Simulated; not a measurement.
SnSe2, CdI2 type, relaxed with r2SCAN+rVV10, was run in a plane-wave code under altered settings. All numbers are computed, without spin polarisation but where a row says otherwise.

```
CELL_PARAMETERS angstrom
3.82515 0.00000 0.00000
-1.91257 3.31268 0.00000
0.00000 0.00000 6.22708
ATOMIC_POSITIONS crystal
Sn 0.00000 0.00000 0.00000
Se 0.33333 0.66667 0.25308
Se 0.66667 0.33333 0.74692
```

The base run's other keys:
```yaml
kpoints:
  mp_grid: { grid: [6, 6, 4] }
hamiltonian:
  xc: pbe
scf:
  occupations: { method: fixed }
  n_extra_bands: 4
```

It takes 6 iterations with 1545 plane waves at 420 eV and 24 k points, and leaves a mean stress of +2.93 GPa. The gap over this mesh is 0.788 eV. It ran on 4 threads of Intel(R) Xeon(R) 6975P-C (Granite Rapids) (shared host).

Outcomes, with energy and stress as changes against the base:
```
                                               setting            outcome  ΔF (meV/atom)  Δ mean stress (GPa)  gap on the mesh (eV)  iterations  wall time
                          hamiltonian.dispersion: d3bj          converged           -353                -2.22                 0.788           6     0.78 s
                      scf.occupations: fermi_dirac 0.2          converged           -6.2                +0.18                 0.794           6      0.7 s
                          scf.occupations: tetrahedron  converged, warned            0.0                    –                 0.788           6     0.73 s
                            hamiltonian.dispersion: d4          converged           -388                -2.29                 0.788           6     0.77 s
                    scf.occupations: fermi_dirac 0.001          converged            0.0                 0.00                 0.788           6     0.69 s
                      scf.mixing.preconditioner: resta          converged            0.0                 0.00                 0.788           6     0.69 s
hamiltonian.pseudopotentials: nc (cutoff then 1170 eV)          converged              –                +0.01                 0.787           8      2.9 s
                kpoints.mp_grid.shift: [0.5, 0.5, 0.5]  converged, warned           -5.0                -0.05                 0.753           6      1.1 s
                       scf.mixing.preconditioner: none          converged            0.0                 0.00                 0.788           7     0.72 s
                                    scf.mixing.ndim: 2          converged            0.0                 0.00                 0.788           7     0.89 s
                       scf.occupations: gaussian 0.001          converged            0.0                 0.00                 0.788           6     0.95 s
                                    basis.ecutwfc: 250  converged, warned           +446                +0.06                 0.785           6     0.57 s
                                    basis.ecutwfc: 600          converged           -1.0                -0.01                 0.788           6      1.2 s
                            hamiltonian.dispersion: d2            refused              –                    –                     –           –     0.02 s
```
A dash marks a value that wasn't obtained or can't be compared. Stress is positive in compression. Its mean hides that meshes of lower symmetry stress the axes unequally. The base took 0.65 s.

- hamiltonian.dispersion: d3bj. The free energy moves by -353 meV an atom, the mean stress by -2.22 GPa and the gap on the mesh by 0.000 eV (to 0.788). A pairwise correction adds to energy, forces and stress after the SCF and leaves the bands alone.
- scf.occupations: tetrahedron. Warned: band table not solved further, tetrahedron derivatives may miss energy slope.
- hamiltonian.dispersion: d4. The free energy moves by -388 meV an atom, the mean stress by -2.29 GPa and the gap on the mesh by 0.000 eV (to 0.788). D4, pair terms with charge-dependent coefficients and a three-body term, adds to energy, forces and stress after the SCF and leaves the bands alone.
- kpoints.mp_grid.shift: [0.5, 0.5, 0.5]. The free energy moves by -5.0 meV an atom, the mean stress by -0.05 GPa and the gap on the mesh by -0.035 eV (to 0.753). The mesh breaks the crystal's symmetry, so the stress, and any force that symmetry no longer fixes, lose it too. Warned: symmetry narrowed by mesh.
- basis.ecutwfc: 250. 701 plane waves in place of 1545. The free energy moves by +446 meV an atom, the mean stress by +0.06 GPa and the gap on the mesh by -0.003 eV (to 0.785). The basis is too small: these are errors of the cutoff. Warned: cutoff below recommended.
- hamiltonian.dispersion: d2. The program doesn't start. Error: YAML parse error: line 14 column 15: hamiltonian.dispersion: `d2` is not `none`, `rvv10`, `d3bj`, `d3bjatm`, `d4` or a map `{method: …, s8: …, a1: …, a2_bohr: …}` (numbers without units, a2 in bohr) or `{method: …, functional: …}`

Within 1 meV an atom, 0.1 GPa and 0.005 eV of the base stay: scf.occupations: tetrahedron; scf.occupations: fermi_dirac 0.001; scf.mixing.preconditioner: resta; scf.mixing.preconditioner: none; scf.mixing.ndim: 2; scf.occupations: gaussian 0.001.

No spin-orbit coupling is included; it can move band edges with weight on the heavy atoms by tenths of an eV.
